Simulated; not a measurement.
Relaxed MoSe$_{2}$ (2H-MoS2 type, space group P6_3/mmc):

```
MoSe2
1.0
    3.22780     0.00000     0.00000
   -1.61390     2.79535     0.00000
    0.00000     0.00000    12.34694
Mo Se
2 4
Direct
  0.33333   0.66667   0.25000
  0.66667   0.33333   0.75000
  0.33333   0.66667   0.61470
  0.66667   0.33333   0.11470
  0.66667   0.33333   0.38530
  0.33333   0.66667   0.88530
```

In each cell atom 6 (Se, nearest neighbour Mo at 2.503 Å; its periodic images, 3.2 Å or more away, move with it) moves by s·(0.707, 0.707, 0.000) (along Cartesian [110]), the rest being held.

Computed with PBEsol-D3(BJ) (plane waves to 420 eV, PAW, scalar-relativistic). k mesh 9×9×3 (Γ-centred), Fermi-Dirac smearing 0.05 eV. F⊥ is the part of the force across the line. MoSe2 is run without spin polarisation. MoSe2 was relaxed with its symmetry unable to fall.

```json
[
 {"s (Å)": "-0.500", "|F⊥| (eV/Å)": "3.412"},
 {"s (Å)": "-0.400", "|F⊥| (eV/Å)": "2.116"},
 {"s (Å)": "-0.300", "|F⊥| (eV/Å)": "1.150"},
 {"s (Å)": "-0.200", "|F⊥| (eV/Å)": "?"},
 {"s (Å)": "-0.100", "|F⊥| (eV/Å)": "?"},
 {"s (Å)": "0.000", "|F⊥| (eV/Å)": "0.000"},
 {"s (Å)": "0.100", "|F⊥| (eV/Å)": "0.109"},
 {"s (Å)": "0.200", "|F⊥| (eV/Å)": "0.417"},
 {"s (Å)": "0.300", "|F⊥| (eV/Å)": "0.894"},
 {"s (Å)": "0.400", "|F⊥| (eV/Å)": "?"},
 {"s (Å)": "0.500", "|F⊥| (eV/Å)": "?"}
]
```

Problem. What belongs in the gaps?

Solution. 
- -0.200, |F⊥| (eV/Å): 0.493
- -0.100, |F⊥| (eV/Å): 0.119
- 0.400, |F⊥| (eV/Å): 1.511
- 0.500, |F⊥| (eV/Å): 2.232

(A displaced cell: forces are minus the slopes of the energy, force constants its curvatures, and phonons follow from these.)
